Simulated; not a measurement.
CsSnBr₃ (cubic perovskite)

```
CELL_PARAMETERS angstrom
      5.89642     0.00000     0.00000
      0.00000     5.89642     0.00000
      0.00000     0.00000     5.89642
ATOMIC_POSITIONS crystal
  Cs 0.00000 0.00000 0.00000
  Sn 0.50000 0.50000 0.50000
  Br 0.00000 0.50000 0.50000
  Br 0.50000 0.50000 0.00000
  Br 0.50000 0.00000 0.50000
```

The slice is a {100} plane (indices of the conventional cell) through the point (0.500, 0.500, 0.500) (fractional), spanned by u = [100] and v = [010] in vectors of this cell: u (5.90 Å) and v (5.90 Å, at 90° to u). It covers one period; positions are fractions (u, v).

Method: PBE (plane waves to 420 eV, PAW, scalar-relativistic). k mesh 6×6×6. These are valence fields of a PAW run, semicore shells included where kept as valence: close to a nucleus they are smooth pseudo fields. CsSnBr3 was placed on the cubic-perovskite prototype, the structure it takes at about room temperature and above. CsSnBr3 was relaxed with its symmetry unable to fall.

Three fields on this plane, each scaled to ten steps between its own extremes (0 low, 9 high; the total valence density on a logarithmic scale, the potential cut 8 eV below its top; x marks points blanked near nuclei; v = 0 in the bottom row):

Map A
```
|xxxx00430xxxxxxx03400xxx|
|xxxx01551xxxxxxx15510xxx|
|xxx0046640xxxxx0466400xx|
|x00035787520x02578753000|
|001457898876567889875410|
|345678999999899999987654|
|335689999999999999998653|
|x01478999999999999987410|
|xxx0589999999999999850xx|
|xxxx27999999999999972xxx|
|xxxx06999999999999960xxx|
|xxxxx589999999999985xxxx|
|xxxx06999999999999960xxx|
|xxxx27999999999999972xxx|
|xxx0589999999999999850xx|
|x01478999999999999987410|
|335689999999999999998653|
|345678999999899999987654|
|001457898876567889875410|
|x00035787520x02578753000|
|xxx0046640xxxxx0466400xx|
|xxxx01551xxxxxxx15510xxx|
|xxxx00430xxxxxxx03400xxx|
|xxxxx033xxxxxxxxx330xxxx|
```

Map B
```
|xxxx98889xxxxxxx98889xxx|
|xxxx87789xxxxxxx98778xxx|
|xxx9776789xxxxx9876779xx|
|x98776667899x99876667789|
|887765556778887765556778|
|887665445566666554456678|
|888765443445554434456788|
|x99876533333333333567899|
|xxx9875432222222345789xx|
|xxxx97643211011234679xxx|
|xxxx98653210001235689xxx|
|xxxxx865320000023568xxxx|
|xxxx98653210001235689xxx|
|xxxx97643211011234679xxx|
|xxx9875432222222345789xx|
|x99876533333333333567899|
|888765443445554434456788|
|887665445566666554456678|
|887765556778887765556778|
|x98776667899x99876667789|
|xxx9776789xxxxx9876779xx|
|xxxx87789xxxxxxx98778xxx|
|xxxx98889xxxxxxx98889xxx|
|xxxxx888xxxxxxxxx888xxxx|
```

Map C
```
|xxxx32369xxxxxxx96323xxx|
|xxxx32368xxxxxxx86323xxx|
|xxx3322489xxxxx9842233xx|
|x33321136899x99863112333|
|322210014789998741001222|
|333210001467876410001233|
|666431000134543100013466|
|x98864100001210000146889|
|xxx9874100000000014789xx|
|xxxx98630000000003689xxx|
|xxxx99741000000014799xxx|
|xxxxx985200000002589xxxx|
|xxxx99741000000014799xxx|
|xxxx98630000000003689xxx|
|xxx9874100000000014789xx|
|x98864100001210000146889|
|666431000134543100013466|
|333210001467876410001233|
|322210014789998741001222|
|x33321136899x99863112333|
|xxx3322489xxxxx9842233xx|
|xxxx32368xxxxxxx86323xxx|
|xxxx32369xxxxxxx96323xxx|
|xxxxx336xxxxxxxxx633xxxx|
```

Problem. Assign the maps to these fields: electron localisation function (ELF); valence electron density; electrostatic potential energy of an electron, from the cell's mean.

Solution. A is the electrostatic potential energy of an electron, from the cell's mean; B is the valence electron density; C is the electron localisation function (ELF).
